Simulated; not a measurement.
An unnamed-code run. Input:

Unnamed-code input:
```yaml
crystal:
  lattice:
    - [4.8274737414, 0.0, 0.0]
    - [0.0, 4.8274737414, 0.0]
    - [0.0, 0.0, 3.2381566646]
  atoms:
    - { symbol: Sn, position: [0.5, 0.5, 0.5] }
    - { symbol: Sn, position: [0.0, 0.0, 0.0] }
    - { symbol: O, position: [0.1934310972, 0.8065689028, 0.5] }
    - { symbol: O, position: [0.8065689028, 0.1934310972, 0.5] }
    - { symbol: O, position: [0.6934310972, 0.6934310972, 0.0] }
    - { symbol: O, position: [0.3065689028, 0.3065689028, 0.0] }
kpoints:
  mp_grid: { grid: [6, 6, 9] }
  band_path:
    path:
      - [[0.0, 0.0, 0.0], [0.0, 0.5, 0.0], [0.5, 0.5, 0.0], [0.0, 0.0, 0.0], [0.0, 0.0, 0.5], [0.0, 0.5, 0.5], [0.5, 0.5, 0.5], [0.0, 0.0, 0.5]]  # Γ-X-M-Γ-Z-R-A-Z
      - [[0.0, 0.5, 0.0], [0.0, 0.5, 0.5]]  # X-R
      - [[0.5, 0.5, 0.0], [0.5, 0.5, 0.5]]  # M-A
      - [VBM, CBM]
    npoints: 12
basis: { xc_grid: 2 }
hamiltonian:
  xc: pbe
  pseudopotentials: { kind: paw }
scf:
  n_extra_bands: 12
  convergence: { dr2_threshold: 0.0000000001 }
  occupations: { method: fixed }
checkpoint: { write: static.run }
output:
  forces: true
  stress: true
  eigenvalues: true
  cutoff_correction: 700 eV
  dos:
    e_range: [-15.0, 12.0]
    de: 0.05
    nscf_kmesh: { grid: [9, 9, 13] }
    projected: { site_lists: { cell: [O, Sn] } }
```

Output (shortened):

```
Pseudopotentials: kind: paw
Pseudopotential: Sn, paw, valence charge 14
Pseudopotential: O, paw, valence charge 6
Functional definition: PBE
Crystal: 6 atoms, lattice volume = 75.464 Å³
Basis set: ecut = 420 eV, 1495 PW (Γ), exchange–correlation on 72×72×48 points (8 copies of the dense FFT grid, shifted against one another)
Bands: 38, of which v1, the nominal top of the filled ones, is band 26 counted from 1 (25 counted from 0)
Symmetry: 16 space group operations
Space group: P42/mnm (ITA 136), of the structure as read, at distance tolerance 4.2e-5 Å
k-points: 50 of 324
Initial wavefunctions: pseudopotential atomic-orbital guess
Eigensolver: davidson
Functional: x = pbe(κ = 0.804, μ = 0.2195149727645171), c = pbe(β = 0.06672455060314922)
SCF iter   1: F=—  HF=-14317.967423 eV  |F-HF|=—  |Δ(HF+E_count)|=         —  Δρ=1.28e-3  dr2=5.46e-4  ethr=1.77e-3  ⟨swp⟩=4.6  Hψ=6867  notcnv=0  defer=500
all-band conjugate gradients solve this SCF's bands
preconditioner: auto → Resta (q_TF=auto, 2.564 Å⁻¹)
SCF iter   2: F=—  HF=-14317.969170 eV  |F-HF|=—  |Δ(HF+E_count)|=   1.75e-3  Δρ=6.23e-4  dr2=1.07e-4  ethr=1.05e-6  ⟨swp⟩=2.1  Hψ=3703  notcnv=0  defer=500
SCF iter   3: F=—  HF=-14317.969437 eV  |F-HF|=—  |Δ(HF+E_count)|=   2.68e-4  Δρ=2.50e-4  dr2=2.89e-5  ethr=2.06e-7  ⟨swp⟩=2.9  Hψ=2902  notcnv=0  defer=500
SCF iter   4: F=—  HF=-14317.969421 eV  |F-HF|=—  |Δ(HF+E_count)|=   1.68e-5  Δρ=3.81e-5  dr2=8.93e-7  ethr=5.56e-8  ⟨swp⟩=2.0  Hψ=2210  notcnv=0  defer=355
SCF iter   5: F=—  HF=-14317.969421 eV  |F-HF|=—  |Δ(HF+E_count)|=   1.96e-7  Δρ=1.23e-5  dr2=5.73e-8  ethr=1.72e-9  ⟨swp⟩=2.0  Hψ=2354  notcnv=0  defer=343
SCF iter   6: F=—  HF=-14317.969421 eV  |F-HF|=—  |Δ(HF+E_count)|=   1.54e-7  Δρ=2.70e-6  dr2=2.79e-9  ethr=1.10e-10  ⟨swp⟩=2.0  Hψ=2840  notcnv=0  defer=343
SCF iter   7: F=—  HF=-14317.969421 eV  |F-HF|=—  |Δ(HF+E_count)|=   2.34e-9  Δρ=9.19e-7  dr2=3.82e-10  ethr=5.37e-12  ⟨swp⟩=2.0  Hψ=2845  notcnv=0  defer=343
SCF iter   8: F=-14317.969421 eV  HF=-14317.969421 eV  |F-HF|=0.00e0  |Δ(HF+E_count)|=  4.11e-10  Δρ=8.47e-8  dr2=4.30e-12  ethr=1.00e-12  ⟨swp⟩=11.8  Hψ=11421  notcnv=0
SCF 1 converged in 8 iterations: F = -14317.969421 eV  dr2 = 4.30e-12
NSCF: frozen V_eff on 40 k-points
NSCF: frozen V_eff on 34 k-points
NSCF: frozen V_eff on 5 k-points
NSCF: frozen V_eff on 5 k-points
NSCF: frozen V_eff on 5 k-points
NSCF: frozen V_eff on 5 k-points
NSCF: frozen V_eff on 5 k-points
NSCF: frozen V_eff on 5 k-points
NSCF: frozen V_eff on 124 k-points
NSCF: frozen V_eff on 105 k-points
SCF converged after 8 iterations
Free energy (F): -14317.969421 eV
Harris-Foulkes:  -14317.969421 eV  (|F-HF|=0.00e0)
Internal energy: -14317.969421 eV  (E = F + TS)
E sigma→0 (E₀):  -14317.969421 eV
Estimated correction to a cutoff of 700 eV: -0.037320 eV
Fermi energy:    8.741612 eV
--- Per-component energies (eV) ---
  E_band       = -154.736080
  E_kinetic    = 1077.986049
  E_local      = -2963.570453  (includes V_loc(G=0)·N_el)
  E_nonlocal   = 133.837137
  E_hartree    = 1523.952350
  E_xc         = -1053.238296
  E_vxc        = -561.652226  (∫ρ·V_xc dr)
  E_paw        = -8928.352083  (= ΣΔE_a)
  E_vpaw       = -889.251203  (= ΣTr[D̂ρ^β])
  E_aug_tail   = 0.009864  (compensation charges beyond the density's cutoff)
  E_ewald      = -4108.593989
  E_smearing   =  0.000000  (= −TS)
  E_closure    =  0.000000  (closes the sum)
  Σ components = -14317.969421   (vs F -14317.969421, Δ=0.00e0)
  [band-id]    e_kinetic+e_local+e_nonlocal+2·e_hartree+e_vxc+e_vpaw+e_augmentation_tail = -154.736131   (vs E_band -154.736080, Δ=-5.13e-5)
--- Forces (eV/Å), atoms counted from 1 ---
  atom   1  Sn     0.00000000     0.00000000     0.00000000
  atom   2  Sn     0.00000000     0.00000000     0.00000000
  atom   3  O     -0.00093671     0.00093671     0.00000000
  atom   4  O      0.00093671    -0.00093671     0.00000000
  atom   5  O     -0.00093671    -0.00093671     0.00000000
  atom   6  O      0.00093671     0.00093671     0.00000000
  max |Σ_I F_I| component: 1.73e-18 eV/Å
--- Stress (GPa, compression-positive) ---
        0.002141       0.000000       0.000000
        0.000000       0.002141       0.000000
        0.000000       0.000000       0.000397
  P = ⅓ Tr σ = 0.0016 GPa (0.016 kbar)
  The stress holds the Pulay correction. Without it, at fixed plane waves, as pw.x and ABINIT print it: P = -0.8068 GPa
  The stress includes an estimate of the error left by incomplete SCF convergence (largest component 0.0000 GPa).
--- Band table (eV; the first three rows and the last of 50) ---
  k-point 0: bands = ["-12.2976", "-11.6399", "-11.4399", "-11.4139", "-11.4139", "-11.3413", "-11.3149", "-11.2460", "-11.2140", "-11.2140", "-9.9093", "-8.1986", "-8.1986", "-6.6816", "0.7834", "4.8496", "4.8496", "4.9721", "5.8407", "6.7623", "6.7749", "7.4921", "7.4921", "8.0056", "8.0056", "8.7416", "9.4218", "14.4465", "14.8208", "14.8208", "18.8831", "18.9667", "20.2362", "20.2362", "20.9826", "21.0271", "23.1790", "25.2255"]
  k-point 1: bands = ["-12.2458", "-11.5847", "-11.5101", "-11.5101", "-11.4210", "-11.3489", "-11.3110", "-11.2463", "-11.2275", "-11.2275", "-9.8427", "-8.0344", "-8.0344", "-6.7624", "0.7829", "4.8610", "4.9565", "4.9565", "5.9188", "5.9209", "6.6617", "7.0550", "7.0550", "8.0305", "8.0305", "8.6482", "10.2645", "14.6726", "15.3219", "15.3219", "18.0177", "19.7955", "20.1992", "20.1992", "20.8025", "21.0106", "23.0212", "24.3205"]
  k-point 2: bands = ["-12.1062", "-11.7283", "-11.7283", "-11.4738", "-11.3692", "-11.3563", "-11.3003", "-11.2556", "-11.2556", "-11.2476", "-9.6251", "-7.6430", "-7.6430", "-7.0144", "0.8112", "4.5246", "4.6720", "5.2311", "5.2311", "6.1474", "6.2014", "6.2014", "6.3125", "7.9678", "7.9678", "8.3797", "11.6732", "15.0540", "16.4896", "16.4896", "17.3791", "20.0613", "20.0613", "20.2734", "20.5227", "20.9808", "22.8436", "23.0667"]
  k-point 49: bands = ["-12.0748", "-12.0748", "-11.6782", "-11.6782", "-11.3051", "-11.3051", "-11.2604", "-11.2604", "-11.2265", "-11.2265", "-8.2006", "-8.2006", "-7.0230", "-7.0230", "1.0659", "1.0659", "4.0374", "4.0374", "6.1871", "6.1871", "6.3061", "6.3061", "7.8420", "7.8420", "7.9615", "7.9615", "13.1288", "13.1288", "17.3914", "17.3914", "19.2581", "19.2581", "19.3379", "19.3379", "21.5765", "21.5765", "23.7842", "23.7842"]
  band table: 38 of 38 bands, residual norms ≤ 1.0e-3 eV
```

Cost: about 40 core-seconds (a rough figure) on shared cores.

Space group P4_2/mnm (rutile). Symmetry was held in the PBE relaxation. Spin–orbit coupling is left out wherever it is not named.

Potentials: the later of the program's two PAW sets.

The unnamed code is a plane-wave DFT program.
